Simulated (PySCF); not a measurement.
## CH7FO2Si2 (SMILES O[Si](O)(F)C[SiH3]): values from several kinds of calculation

```json
[
 {"quantity": "highest occupied level", "value": "-7.40 eV", "level": "PBE/def2-TZVP, PySCF", "conditions": "[1]"},
 {"quantity": "highest occupied level", "value": "-7.41 eV", "level": "PBE/def2-TZVP, PySCF", "conditions": "[2]"},
 {"quantity": "highest occupied level", "value": "-8.84 eV", "level": "PBE0/def2-TZVP, PySCF", "conditions": "[2]"},
 {"quantity": "highest occupied level", "value": "-11.24 eV", "level": "ωB97X/def2-TZVP, PySCF", "conditions": "[1]"},
 {"quantity": "orbital gap", "value": "6.81 eV", "level": "PBE/def2-TZVP, PySCF", "conditions": "[2]"},
 {"quantity": "orbital gap", "value": "6.87 eV", "level": "PBE/def2-TZVP, PySCF", "conditions": "[1]"},
 {"quantity": "orbital gap", "value": "9.10 eV", "level": "PBE0/def2-TZVP, PySCF", "conditions": "[2]"},
 {"quantity": "orbital gap", "value": "13.56 eV", "level": "ωB97X/def2-TZVP, PySCF", "conditions": "[1]"}
]
```

[1] gas phase, geometry B3LYP-D3(BJ)/def2-SVP. [2] gas phase, geometry PBE-D3(BJ)/def2-SVP.

Levels differ between rows, so values are not all on one footing.
